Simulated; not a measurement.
# fluorite-structured RaF2

Level of theory: DFT, r²SCAN, scalar-relativistic, no spin polarisation; plane waves to 600 eV with PAW datasets, Γ-centred 6×6×6 mesh; PAW files: the program's generated set soft_2.

```
Ra F
1.0
     0.00000    3.19527    3.19527
     3.19527    0.00000    3.19527
     3.19527    3.19527    0.00000
Ra F
1 2
Direct
  0.00000 0.00000 0.00000
  0.25000 0.25000 0.25000
  0.75000 0.75000 0.75000
```

The start was a prototype's sites filled with these elements; the Crystallography Open Database holds the compound in this structure.

Masses typed (u): Ra 226.0.

**Question.** What is the high-frequency dielectric tensor ε∞ (density-functional perturbation theory, local fields included)?

**Answer.** 2.29 (isotropic)

**Question.** What is the static dielectric tensor, the lattice's part included?

**Answer.** 7.78 (isotropic)

**Question.** Give the Born effective charges (a third of the trace, site by site).

**Answer.** Ra 2.61; F -1.31 e.

**Question.** List the optical modes at the zone centre without the LO–TO term, with degeneracy and infrared intensity.

**Answer.** 
```tsv
ω (cm⁻¹)	degeneracy	IR intensity ((D/Å)²/u)
170	3	14.54
228	3	0.00
```

**Question.** Where do the optical modes lie for q → 0 along (0.00, 1.00, 0.00), with the long-range field?

**Answer.** 170 (×2), 228 (×3), 313 cm⁻¹.

**Question.** Sketch the imaginary part of the dielectric function for independent particles (no excitons, no local fields), averaged over directions.

**Answer.** On a grid of 0.25 eV up to 12 eV it peaks at 10.75 eV with ε2 = 3.9; the gap on the mesh is 6.64 eV, and the smallest direct one, where absorption can begin, 6.78 eV.
| ħω (eV) | ε2 |
| --- | --- |
| 0.00 | 0.00 |
| 0.50 | 0.00 |
| 1.00 | 0.00 |
| 1.50 | 0.00 |
| 2.00 | 0.00 |
| 2.50 | 0.00 |
| 3.00 | 0.00 |
| 3.50 | 0.00 |
| 4.00 | 0.00 |
| 4.50 | 0.00 |
| 5.00 | 0.00 |
| 5.50 | 0.00 |
| 6.00 | 0.00 |
| 6.50 | 0.00 |
| 7.00 | 0.24 |
| 7.50 | 0.42 |
| 8.00 | 0.64 |
| 8.50 | 0.96 |
| 9.00 | 0.55 |
| 9.50 | 0.53 |
| 10.00 | 0.96 |
| 10.50 | 2.44 |
| 11.00 | 3.09 |
| 11.50 | 2.79 |
| 12.00 | 2.40 |

An ε∞ of 2.29 means a refractive index of √ε∞ = 1.51 below the gap, far above the lattice modes.

With one infrared-active mode the Lyddane–Sachs–Teller relation ties the modes to the static constant, ε0 = 7.78, which is built from the same mode and Born charges: ω_LO = ω_TO √(ε0/ε∞) = 169.9 × √(7.78/2.29) = 313 cm⁻¹, and the run has a mode at 313 cm⁻¹.

The mean Born charge of Ra is 2.61 against a formal +2. It exceeds the formal charge because moving the ion changes its mixing with the anions' p states, and electrons flow along the bond.

Semilocal functionals make the gap too small and so ε∞ somewhat too large. Scalar-relativistic only: spin–orbit splittings of the heavy atoms' levels are missing.

Wall-clock times: r2SCAN single point (3 atoms), 16 s; r2SCAN phonon run, 64 s. They ran on 4 threads (processor not recorded). Each time covers all that its run computed. The program was a development build.
